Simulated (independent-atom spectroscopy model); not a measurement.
## Angle-resolved photoemission from 5.6 nm In on MgO

Model calculation of the angle-resolved photoelectron peak ratio of a uniform film on a substrate, with effective attenuation lengths from TPP-2M inelastic mean free paths (nominal band gaps) corrected for elastic scattering by the single-scattering albedo, Dirac-Hartree-Slater cross sections, magic-angle geometry in the dipole approximation. Angles are from the surface normal. Film In (7.01 g/cm³) on MgO (3.58 g/cm³), photon energy 1253.6 eV, peaks In 3d5/2 (film) and O 1s (substrate).

Attenuation lengths: 1.61 nm for the film peak in the film, 1.47 nm for the substrate peak in the film and 1.59 nm in the substrate.

The ratio is R = R∞·[1 − exp(−d/(L_f cos θ))]/exp(−d/(L_s cos θ)), with L_f and L_s the first two lengths and R∞ = 3.180 the ratio of the bulk signals, which holds the third.

| emission angle (°) | film/substrate ratio |
| --- | --- |
| 0 | 139 |
| 10 | 148 |
| 20 | 179 |
| 30 | 254 |
